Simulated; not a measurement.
KMgF3:
```xyz
5
Lattice="3.9085 0.0000 0.0000 0.0000 3.9085 0.0000 0.0000 0.0000 3.9085" Properties=species:S:1:pos:R:3 pbc="T T T"
K      1.9542     1.9542     1.9542
Mg     0.0000     0.0000     0.0000
F      0.0000     1.9542     0.0000
F      1.9542     0.0000     0.0000
F      0.0000     0.0000     1.9542
```

Relaxed with LDA.

### Question
Decompose the optical modes at the zone centre into irreducible representations, and say which are infrared and Raman allowed.

### Answer
Point group m-3m: Γ_opt = 3T1u + T2u. Infrared: T1u. Raman: none.

### Question
Assign frequencies (DFPT, LDA (plane waves, PAW); without the LO–TO term).

### Answer
T1u 156, T2u 186, T1u 286, T1u 513 cm⁻¹.

Space group Pm-3m (cubic perovskite). The LDA relaxation kept the symmetry of its start; phonons on a q-mesh show no instability.

Potentials: the later of the program's two PAW sets.
